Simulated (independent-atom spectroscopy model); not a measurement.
# Zr₅Sb₄: X-ray fluorescence

Material: Zr₅Sb₄, density 7.817 g/cm³ (from a DFT-relaxed cell). Calculated with the Sherman equation for a thick sample under monochromatic light: primary fluorescence only, ideal detector. Only a fixed set of main lines is modelled (Kα, Kβ; from Sc Lℓ, Lη, Lα, Lβ1-4,6,15, Lγ1-3; from Gd Mα and Mβ, which are rough), and Siegbahn partners within 80 eV are merged at their weighted mean. Lines under 1 keV or 0.3 % are left out.

Conditions: 20.216 keV photons, incidence 45°, take-off 45° from the surface.

| energy (keV) | assignment | relative intensity | depth (μm) |
| --- | --- | --- | --- |
| 2.042 | Zr Lα1,2 | 0.36 | 0.70 |
| 15.691 | Zr Kα2 | 51.9 | 12 |
| 15.775 | Zr Kα1 | 100.0 | 12 |
| 17.662 | Zr Kβ1,3 | 28.0 | 13 |
| 17.969 | Zr Kβ2 | 4.1 | 13 |

The depth is the 1/e sampling depth of each line in this geometry.

No peak is listed for Sb: its lines are not excited, lie outside the range or fall under the cut.
